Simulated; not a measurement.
ScF3 (ReO3 type, space group No. 221) under volume change, r²SCAN (plane waves, PAW), scaled uniformly.

| V (Å³/atom) | E − E(relaxed) (meV/atom) | P (GPa) | gap on the k-mesh (eV) |
|---|---|---|---|
| 14.928 | 48.3 | 11.39 | 7.54 |
| 15.420 | 20.3 | 6.96 | 7.36 |
| 15.912 | [?] | [?] | [?] |
| 16.404 | 0.0 | 0.00 | 7.01 |
| 16.896 | [?] | [?] | [?] |
| 17.389 | 16.3 | -5.04 | 6.67 |
| 17.881 | 34.9 | -7.01 | 6.51 |

What belongs in the gaps?


- 16.896, E − E(relaxed) (meV/atom): 4.3
- 16.896, P (GPa): -2.72
- 16.896, gap on the k-mesh (eV): 6.84
- 15.912, E − E(relaxed) (meV/atom): 4.8
- 15.912, P (GPa): 3.20
- 15.912, gap on the k-mesh (eV): 7.18

What does a third-order Birch–Murnaghan fit give for V₀, B₀ and B′?

V₀ = 16.41 Å³/atom, B₀ = 98.2 GPa, B′ = 4.4.

How does the gap respond to pressure near equilibrium?

dE_g/d ln V ≈ -5.7 eV, so dE_g/dP = −(dE_g/d ln V)/B₀ ≈ 58 meV/GPa (for the gap sampled on this mesh).

Space group Pm-3m (ReO3 type). The workflow started from a Materials Project entry (that database holds measured and hypothetical structures alike); the Crystallography Open Database files this formula in space group No. 221, but the cells were not matched. Its standing as an ambient phase is unchecked. Symmetry was held in the r²SCAN relaxation; phonons on a q-mesh show weakly imaginary modes. No spin polarisation was allowed.

Potentials: the earlier of the program's two PAW sets. The files were generated under PBE; for other functionals the program regenerates the frozen cores, and for LDA and PBEsol the local potential too.
